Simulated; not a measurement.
Input:

BAs:
```cif
data_AsB
_chemical_formula_sum 'B1 As1'
_space_group_name_H-M_alt 'P 1'
_space_group_IT_number 1
_cell_length_a 3.38171
_cell_length_b 3.38171
_cell_length_c 3.38171
_cell_angle_alpha 60.000
_cell_angle_beta 60.000
_cell_angle_gamma 60.000
loop_
_space_group_symop_operation_xyz
  'x, y, z'
loop_
_atom_site_label
_atom_site_type_symbol
_atom_site_fract_x
_atom_site_fract_y
_atom_site_fract_z
_atom_site_occupancy
B1 B 0.75000 0.75000 0.75000 1
As1 As 0.00000 0.00000 0.00000 1
```

This is the r²SCAN-relaxed structure.

Problem. All from r²SCAN (plane waves, PAW), unless another level is named. Give the electronic dielectric constant ε∞ (DFPT).

Solution. 9.31.

Problem. Predict the Bader charges.

Solution. B +0.21, As -0.21 e.

Problem. What about the largest static χ(2) component?

Solution. 26 pm/V in magnitude.

Problem. What about the Born charges (a third of the trace)?

Solution. B -0.37, As +0.37 e.

Problem. Next, the static dielectric constant ε0 (ions relaxed, cell fixed)?

Solution. 9.37.

Space group F-43m (zinc blende). The r²SCAN relaxation kept the symmetry of its start; phonons on a q-mesh show no instability. Spin–orbit coupling is left out wherever it is not named.

Potentials: the earlier of the program's two PAW sets. The files were generated under PBE; for other functionals the program regenerates the frozen cores, and for LDA and PBEsol the local potential too.
